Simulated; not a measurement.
Crystals of one structure type (Cu3Au type) and one family of elements, relaxed and computed with an electronic-structure code at the PBEsol level (PAW).

| crystal | K_Hill (GPa) | G_Hill (GPa) |
|---|---|---|
| YPd3 | 147 | 62.3 |
| ScPd3 | 168 | 70.6 |
| YPt3 | 197 | ? |
| ScPt3 | 228 | 109 |

Task: Fit a straight line to ln G against ln K and predict the withheld value.

Result: Least squares on the 3 shown rows: ln G = 1.30 × ln K + (-2.376), with a scatter of 2 %. For YPt3 this gives 89.3. The run itself gave 86.4, slightly below the line. With two parameters fitted to only three rows, the scatter understates the line's uncertainty, so so small a miss doesn't show that YPt3 departs from the trend.

Standing as an ambient phase not checked: YPd3, Cu3Au type; ScPd3, Cu3Au type; YPt3, Cu3Au type; ScPt3, Cu3Au type. All cells were relaxed under the symmetry of their starts (and spin orders); stability against distortions was not tested throughout. Rows with no word on spin ran without spin polarisation. Scalar-relativistic: spin–orbit coupling is off unless named, which matters more the heavier the elements.

Potentials: the later of the program's two PAW sets.
